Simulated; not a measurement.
FeGe2 in space group P6/mmm (No. 191; Fe on 1a, Ge on 2d) at seven volumes, DFT-PBE with PAW potentials, shape and atoms relaxed at each. One row is withheld.

```
V (Å³/atom)  P (GPa)
-----------  -------
14.484          9.85
14.961          6.10
15.439          2.81
15.916         -0.01
16.394             ?
16.871         -4.43
17.349         -6.13
```

Question: Fit the shown pressures and predict the withheld one.

Answer: P = (3/2)B₀(x^(7/2) − x^(5/2))[1 + (3/4)(B′ − 4)(x − 1)] with x = (V₀/V)^(2/3). Least squares on the six rows gives V₀ = 15.919 Å³/atom, B₀ = 85.7 GPa, B′ = 4.20. At V = 16.394, x = 0.9806 and P = -2.37 GPa. The run itself gave -2.39 GPa.

A made-up cell: these elements were put on the sites of a structure type; neither database checked (COD, Materials Project) lists it. Whether it is the stable phase at ambient conditions was not checked. The PBE relaxation kept the symmetry of its start; its stability against distortions is not shown here. The final state is ferromagnetic, chosen from 5 collinear starts compared on coarse meshes (ties went to the first, and starts can fall back to one state), not a proven ground state.

Potentials: the later of the program's two PAW sets.
